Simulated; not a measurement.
PbO$_{2}$:
```xyz
6
Lattice="5.0815 0.0000 0.0000 0.0000 5.0815 0.0000 0.0000 0.0000 3.4436" Properties=species:S:1:pos:R:3 pbc="T T T"
Pb     0.0000     0.0000     0.0000
Pb     2.5408     2.5408     1.7218
O      1.5649     1.5649     0.0000
O      3.5167     3.5167     0.0000
O      0.9759     4.1056     1.7218
O      4.1056     0.9759     1.7218
```

This is the PBE-relaxed structure.

Task: All from PBE (plane waves, PAW), unless another level is named. Predict the electronic character.

Result: metallic (no gap).

Task: Next, the formation energy from the elements (no fitted shifts)?

Result: -0.77 eV/atom.

Task: And the gap with spin–orbit coupling?

Result: none (metallic).

Space group P4_2/mnm (rutile). Symmetry was held in the PBE relaxation. The references are the lowest solids computed at this level, not always the standard phases (solids in place of the gases). Spin–orbit coupling is left out wherever it is not named.

Potentials: the later of the program's two PAW sets.
